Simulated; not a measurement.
BaTaO$_{3}$ (cubic perovskite, Pm-3m) at seven volumes, the unnamed program at the LDA level (PAW), scaled uniformly. One row is withheld.

| V (Å³/atom) | P (GPa) |
|---|---|
| 11.982 | 24.55 |
| 12.377 | 14.98 |
| 12.772 | ? |
| 13.167 | 0.00 |
| 13.562 | -5.83 |
| 13.957 | -10.77 |
| 14.352 | -14.94 |

Question: Fit the shown pressures and predict the withheld one.

Answer: P = (3/2)B₀(x^(7/2) − x^(5/2))[1 + (3/4)(B′ − 4)(x − 1)] with x = (V₀/V)^(2/3). Least squares on the six rows gives V₀ = 13.167 Å³/atom, B₀ = 210 GPa, B′ = 4.50. At V = 12.772, x = 1.0205 and P = 6.85 GPa. The run itself gave 6.88 GPa.

The workflow started from a Materials Project entry (that database holds measured and hypothetical structures alike); the Crystallography Open Database copy checked does not list it. Its standing as an ambient phase is unchecked. Symmetry was held in the LDA relaxation; of distortions, only those at the zone centre were tested. The run is not spin-polarised. Scalar-relativistic: spin–orbit coupling is off unless named, which matters more the heavier the elements.

Potentials: the later of the program's two PAW sets.
